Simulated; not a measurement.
Nb₂C:
```
CELL_PARAMETERS angstrom
      3.13764     0.00000     0.00000
     -1.56882     2.71727     0.00000
      0.00000     0.00000     4.98827
ATOMIC_POSITIONS crystal
  Nb 0.66667 0.33333 0.75036
  Nb 0.33333 0.66667 0.24964
  C  0.00000 0.00000 0.00000
```

Relaxed with PBE. Special points in fractions of this cell's reciprocal vectors: Γ (0.000, 0.000, 0.000); M (0.500, 0.000, 0.000); K (0.333, 0.333, 0.000); A (0.000, 0.000, 0.500); L (0.500, 0.000, 0.500); H (0.333, 0.333, 0.500).

**Question.** List the band energies nearest the Fermi level at these points for plane-wave PAW PBE with spin–orbit coupling.

**Answer.** In eV from the Fermi level; about four levels below and three above (degenerate sets whole), none deeper than 8.9 eV; points with the same levels are listed once.

```
k                    below                above
-  -----------------------  -------------------
Γ  -1.93 -1.93 -0.09 -0.09  0.25 0.25 0.39 0.39
M  -3.25 -3.25 -1.31 -1.31  0.01 0.01 2.91 2.91
K  -1.49 -1.49 -1.47 -1.47  2.68 2.68 2.73 2.73
A  -0.37 -0.37 -0.28 -0.28  2.27 2.27 2.32 2.32
L  -0.64 -0.64 -0.38 -0.38  1.28 1.28 1.62 1.62
H  -0.80 -0.80 -0.77 -0.77  0.97 0.97 2.01 2.01
```

Space group P-3m1. The first step of the workflow began from a Materials Project structure, measured or hypothetical; the Crystallography Open Database copy checked does not list it. Its standing as an ambient phase is unchecked. Symmetry was held in the PBE relaxation; of distortions, only those at the zone centre were tested. The run is not spin-polarised.

Potentials: the later of the program's two PAW sets.
